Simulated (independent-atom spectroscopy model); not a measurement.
**X-ray reflectivity of WSe₂ / SrTiO₃**

Model calculation of the specular X-ray reflectivity by Parratt recursion with Névot-Croce roughness and Henke factors; no beam divergence or background; θ is the grazing angle of incidence, not 2θ. Photon energy 8047.8 eV; layers from the top.

```tsv
layer	density (g/cm³)	thickness (nm)	roughness of its top (nm)
WSe₂	9.03	6.78	0.18
SrTiO₃	5.12	substrate	0.66
```

(θ (°), log₁₀ R): (0.100, -0.01), (0.150, -0.02), (0.200, -0.03), (0.250, -0.05), (0.300, -0.08), (0.350, -0.32), (0.400, -0.54), (0.450, -0.78), (0.500, -1.03), (0.550, -1.31), (0.600, -1.62), (0.650, -1.96), (0.700, -2.29), (0.750, -2.53), (0.800, -2.61), (0.850, -2.60), (0.900, -2.58), (0.950, -2.59), (1.000, -2.64), (1.050, -2.72), (1.100, -2.83), (1.150, -2.97), (1.200, -3.13), (1.250, -3.29), (1.300, -3.44), (1.350, -3.54), (1.400, -3.59), (1.450, -3.60), (1.500, -3.60), (1.550, -3.60), (1.600, -3.63), (1.650, -3.67), (1.700, -3.74), (1.750, -3.82), (1.800, -3.91), (1.850, -4.00), (1.900, -4.09), (1.950, -4.16), (2.000, -4.21), (2.050, -4.24), (2.100, -4.27), (2.150, -4.29), (2.200, -4.32), (2.250, -4.35), (2.300, -4.39), (2.350, -4.44), (2.400, -4.50), (2.450, -4.55), (2.500, -4.61), (2.550, -4.66)

The reflectivity stays below one half from 0.35° on. Away from its ends the grid shows 1 minimum deeper than 0.02 in log₁₀ R, and log₁₀ R is -4.7 at 2.55°.
